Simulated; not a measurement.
GdRu₂ in space group R3m (No. 160; Gd on 3a, Gd on 3a, Ru on 3a, Ru on 9b), PBE in a plane-wave PAW code, all energies at zero smearing, with the estimated change up to a 700 eV cutoff added, with one set of potentials and settings (totals compare only within such a set). Cell of 6 atoms (2 Gd, 4 Ru): -42180.592 eV.

```json
[
 {"element": "Gd", "reference phase": "P6_3/mmc, 2 atoms in the cell, run antiferromagnetic (real Gd orders ferromagnetically)", "E (eV/atom)": "-9332.2281"},
 {"element": "Ru", "reference phase": "P6_3/mmc, 2 atoms in the cell", "E (eV/atom)": "-5878.6876"}
]
```

Formation energy per atom, worked out: (-42180.592 − 2×(-9332.2281) − 4×(-5878.6876))/6 = -0.231 eV/atom (-22 kJ per mol of atoms), at 0 K, without zero-point energy or fitted corrections.

The first step of the workflow began from a Materials Project structure, measured or hypothetical; the Crystallography Open Database copy checked does not list it. Whether it is the stable phase at ambient conditions was not checked. The PBE relaxation kept the symmetry of its start; its stability against distortions is not shown here. Magnetic state: ferromagnetic, chosen from 3 collinear starts compared on coarse meshes (ties went to the first, and starts can fall back to one state), not a proven ground state. The 4f shell is in the valence, and the state reached may lie above the lowest one. No Hubbard U is applied. The references are the lowest solids computed at this level, not always the standard phases. Spin–orbit coupling is left out wherever it is not named.

Potentials: the later of the program's two PAW sets.
